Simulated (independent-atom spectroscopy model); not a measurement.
## Electron backscattering and penetration of Nd₆Ge₃Se₁₄

Material: Nd₆Ge₃Se₁₄, density 6.062 g/cm³ (from a DFT-relaxed cell). Monte Carlo simulation with 6000 electron tracks, free-atom Dirac elastic cross sections and the Joy-Luo stopping power; no straggling, secondaries or channelling.

Beam tilt 30° from the normal.

```
beam (keV)  backscatter coefficient  mean exit energy / beam energy  depth holding 99 % of tracks (nm)  median deposition depth (nm)  radius holding 90 % of exits (nm)
         3                     0.40                            0.72                                 84                            23                                 44
         5                     0.41                            0.73                                170                            50                                 93
        50                     0.43                            0.74                               6900                          2000                               4000
```

Run: 2.0 s of CPU time on 1 thread of Intel(R) Xeon(R) Processor @ 2.60GHz (shared host), peak memory 0.87 GiB.
